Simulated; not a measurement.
TaP in space group I4_1md (No. 109; Ta on 4a, P on 4a) under volume change, PBEsol in a plane-wave PAW code, shape and atoms relaxed at each volume.

| V (Å³/atom) | E − E(relaxed) (meV/atom) | P (GPa) |
|---|---|---|
| 14.055 | 99.7 | 24.88 |
| 14.518 | 41.9 | 15.29 |
| 14.981 | 9.9 | 7.06 |
| 15.445 | 0.0 | 0.00 |
| 15.908 | 9.0 | -6.04 |
| 16.371 | 34.1 | -11.22 |
| 16.835 | 73.1 | -15.65 |

Problem. What does a third-order Birch–Murnaghan fit give for V₀, B₀ and B′?

Solution. V₀ = 15.45 Å³/atom, B₀ = 217 GPa, B′ = 4.1.

The workflow started from a Materials Project entry (that database holds measured and hypothetical structures alike); the Crystallography Open Database copy checked does not list it. COD files the formula under space group No. 141, so this cell is another polymorph or a model. Its standing as an ambient phase is unchecked. Symmetry was held in the PBEsol relaxation; of distortions, only those at the zone centre were tested. No spin polarisation was allowed. Scalar-relativistic: spin–orbit coupling is off unless named, which matters more the heavier the elements.

Potentials: the earlier of the program's two PAW sets. The files were generated under PBE; for other functionals the program regenerates the frozen cores, and for LDA and PBEsol the local potential too.
